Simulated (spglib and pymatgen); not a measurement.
Na: hexagonal, a = 3.7004 Å, b = 3.7004 Å, c = 12.5373 Å, α = 90.00°, β = 90.00°, γ = 120.00°.

**Question.** Compute d for (1 -2 3) and (1 0 -1) and their interplanar angle.

**Answer.** d(1 -2 3) = 1.692 Å, d(1 0 -1) = 3.105 Å, angle between normals 95.8°; both lie in the zone [121].

**Question.** Compute d for (-2 3 1) and (1 -2 3) and their interplanar angle.

**Answer.** d(-2 3 1) = 1.206 Å, d(1 -2 3) = 1.692 Å, angle between normals 148.7°; both lie in the zone [11 7 1].

**Question.** Compute d for (1 -1 1) and (211) and their interplanar angle.

**Answer.** d(1 -1 1) = 3.105 Å, d(211) = 1.206 Å, angle between normals 78.1°; both lie in the zone [-2 1 3].

The structure is the DFT-relaxed one (GGA, GGA+U or r2SCAN) of Materials Project entry mp-982370. Analysis: spglib and pymatgen, 0.01 Å.
